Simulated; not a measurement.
## MnHg under strain

Computed with DFT PBE, scalar-relativistic, plane waves, PAW. Settings: 420 eV cutoff, 16×16×16 k-mesh, Gaussian smearing of 0.10 eV, collinear spin.

Starting point, cell and atoms relaxed:

```
Mn Hg
1.0
     3.32426    0.00000    0.00000
     0.00000    3.32426    0.00000
     0.00000    0.00000    3.32426
Mn Hg
1 1
Direct
  0.50000 0.50000 0.50000
  0.00000 0.00000 0.00000
```

Deformation: c alone is stretched, the rest of the cell is held and the atoms relax, all within the symmetry that the strain leaves. Energies are extrapolated to zero smearing. Stress is positive in compression, on the Cartesian axes of the cell above. On this cell's mesh the reference holds a stress of up to 0.14 GPa.

Spin-orbit coupling is left out, which matters for the bands and energies of heavy elements.

```
strain (%)  ΔE (meV/atom) a (Å) b (Å) c (Å)  σxx (GPa)  σyy (GPa)  σzz (GPa) moment (μB/cell)
      -4.5            9.7  3.324  3.324  3.175       3.38       3.38       4.02              3.82
      -3.0            4.2  3.324  3.324  3.225       2.07       2.07       2.42              3.85
      -1.5            1.1  3.324  3.324  3.274       0.92       0.92       1.17              3.89
      +0.0            0.0  3.324  3.324  3.324      -0.14      -0.14      -0.14              3.93
      +1.5            1.2  3.324  3.324  3.374      -1.12      -1.12      -1.27              3.96
      +3.0            4.1  3.324  3.324  3.424      -2.00      -2.00      -2.28              3.99
      +4.5            8.8  3.324  3.324  3.474      -2.81      -2.81      -3.30              4.02
```

Time and hardware: 7 of the runs behind this (PBE single point; inputs of 2 atoms) took 18 to 49 s of wall time each (median 47 s), on one thread of Arm Neoverse V2. Launch command: `dft run input.yaml --threads 1 --pin off --max-ram 2560MiB --backend cpu --events-out ev --progress --plain --runs-dir out`. The hosts were shared with other jobs. The program was a development build.
